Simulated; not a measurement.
The relaxed structure here is a generated cell of Ni: the first start was made by a random draw of sites in a space group, and the end was not matched to a known phase here, so it may be hypothetical. Known forms of Ni include space group No. 225.

The end point of a relaxation of Ni. Space group Pm-3m (No. 221), AFLOW prototype A_cP1_221_a (A_h). All values below come from r2SCAN (plane waves to 500 eV, PAW, scalar-relativistic).

Space group Pm-3m (No. 221); a = 2.305 Å, b = 2.305 Å, c = 2.305 Å, α = 90.00°, β = 90.00°, γ = 90.00°

```json
[
 {"atom": "Ni", "site": "1b", "symmetry": "m-3m", "x": "0.5000", "y": "0.5000", "z": "0.5000"}
]
```

```json
{
  "volume_per_atom": "12.25 Å³",
  "density": "7.96 g/cm³",
  "band_gap": "no gap (metallic)",
  "Density of states at the Fermi level": "about 1.8 states/eV/atom (0.05 eV Fermi–Dirac broadening, 20×20×20 k-mesh)",
  "magnetic_moment": "net 0.84 μB/atom, ferromagnetic",
  "shortest_distances": "Ni–Ni 2.31 Å",
  "k-mesh": "20×20×20"
}
```

Spin state reached: ferromagnetic (net 0.84 μB/atom), from parallel starting moments; other spin orders were not run from this start. r2SCAN tends to overstate moments in metals.

The run could not lower the symmetry of its start; a shaken copy of this end point relaxes with r2SCAN to Fm-3m (No. 225), 0.79 eV/atom lower.
